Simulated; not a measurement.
# Zone-centre modes in Cs2RbAlBr6

Level of theory: DFT PBE, scalar-relativistic, plane waves, PAW. The runs took a 420 eV cutoff, a Γ-centred 4×4×4 mesh and Gaussian smearing (0.05 eV). No spin polarisation.

Reference structure (relaxed at this level; it needn't be the usual structure):

```yaml
crystal:
  lattice:
    - [0.00000, 5.81620, 5.81620]
    - [5.81620, 0.00000, 5.81620]
    - [5.81620, 5.81620, 0.00000]
  atoms:
    - { symbol: Cs, position: [0.75000, 0.75000, 0.75000] }
    - { symbol: Cs, position: [0.25000, 0.25000, 0.25000] }
    - { symbol: Rb, position: [0.50000, 0.50000, 0.50000] }
    - { symbol: Al, position: [0.00000, 0.00000, 0.00000] }
    - { symbol: Br, position: [0.78233, 0.21767, 0.21767] }
    - { symbol: Br, position: [0.21767, 0.21767, 0.78233] }
    - { symbol: Br, position: [0.21767, 0.78233, 0.78233] }
    - { symbol: Br, position: [0.21767, 0.78233, 0.21767] }
    - { symbol: Br, position: [0.78233, 0.21767, 0.78233] }
    - { symbol: Br, position: [0.78233, 0.78233, 0.21767] }
```

Harmonic modes by finite displacements of 0.02 Å, without the LO–TO term.

(1) At this geometry, is the structure stable against these modes?

(2) List the wavenumbers in cm⁻¹.

## Answers

(1) No: 3 modes are unstable, the strongest at 23i cm⁻¹.

(2) 23i, 23i, 23i, 0, 0, 0, 23, 23, 23, 25, 25, 25, 60, 60, 60, 74, 74, 74, 95, 95, 95, 115, 115, 138, 138, 138, 175, 269, 269, 269.

Cost: 1 run of about 0.73 core-minutes, on AMD EPYC 9R45 (Zen 5) (shared hosts).